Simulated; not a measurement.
A starting guess for GaSb:

```
CELL_PARAMETERS angstrom
      3.99055     0.00000     0.00000
      0.00000     3.99055     0.00000
      0.00000     0.00000     7.02659
ATOMIC_POSITIONS crystal
  Ga 0.00000 0.50000 0.00000
  Ga 0.50000 0.00000 0.50000
  Sb 0.00000 0.00000 0.25000
  Sb 0.00000 0.00000 0.75000
```

What pressure does plane-wave PAW PBE find here?

5.5 GPa.

Cell and atoms are relaxed under the start's symmetry. What changes?

The volume grows by 10.3 % and the energy changes by -64 meV/atom; space group P4_2/mmc. Structure at the end of this first relaxation, on a coarse k-mesh:
```
CELL_PARAMETERS angstrom
      4.03858     0.00000     0.00000
      0.00000     4.03858     0.00000
      0.00000     0.00000     7.56697
ATOMIC_POSITIONS crystal
  Ga 0.00000 0.50000 0.00000
  Ga 0.50000 0.00000 0.50000
  Sb 0.00000 0.00000 0.25000
  Sb 0.00000 0.00000 0.75000
```

The cell is a constructed one: a structure type filled with these elements; neither database checked (COD, Materials Project) lists it. It is not the phase usual at ambient conditions (space group No. 216). The cell was relaxed with PBE under the symmetry of its start; whether a distortion lowers the energy is not shown. Scalar-relativistic: spin–orbit coupling is off unless named, which matters more the heavier the elements.

Potentials: the later of the program's two PAW sets.
